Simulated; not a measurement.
AlB2:
```
CELL_PARAMETERS angstrom
      2.99772     0.00000     0.00000
     -1.49886     2.59610     0.00000
      0.00000     0.00000     3.26342
ATOMIC_POSITIONS crystal
  Al 0.00000 0.00000 0.00000
  B  0.66667 0.33333 0.50000
  B  0.33333 0.66667 0.50000
```

Relaxed with PBEsol. Special points in fractions of this cell's reciprocal vectors: Γ (0.000, 0.000, 0.000); M (0.500, 0.000, 0.000); K (0.333, 0.333, 0.000); A (0.000, 0.000, 0.500); L (0.500, 0.000, 0.500); H (0.333, 0.333, 0.500).

Task: List the band energies nearest the Fermi level at these points for DFT-PBEsol with PAW potentials.

Result: In eV from the Fermi level; about four levels below and three above (degenerate sets whole), none deeper than 8.9 eV; … stands for higher levels left out; points with the same levels are listed once.

| k | below | above |
|---|---|---|
| Γ | -5.33 -1.71 -1.71 -0.79 | 3.27 3.27 6.89 |
| M | -4.79 -1.56 | 0.93 1.19 3.21 |
| K | – | 0.15 0.15 4.10 4.10 |
| A | -1.05 -1.05 | 4.38 4.38 6.33 |
| L | -7.07 -5.24 -4.10 | 3.61 4.68 4.70 |
| H | -8.29 -5.37 -5.37 -1.73 | 8.83 … |

Space group P6/mmm. The PBEsol relaxation kept the symmetry of its start.

Potentials: the earlier of the program's two PAW sets. The files were generated under PBE; for other functionals the program regenerates the frozen cores, and for LDA and PBEsol the local potential too.
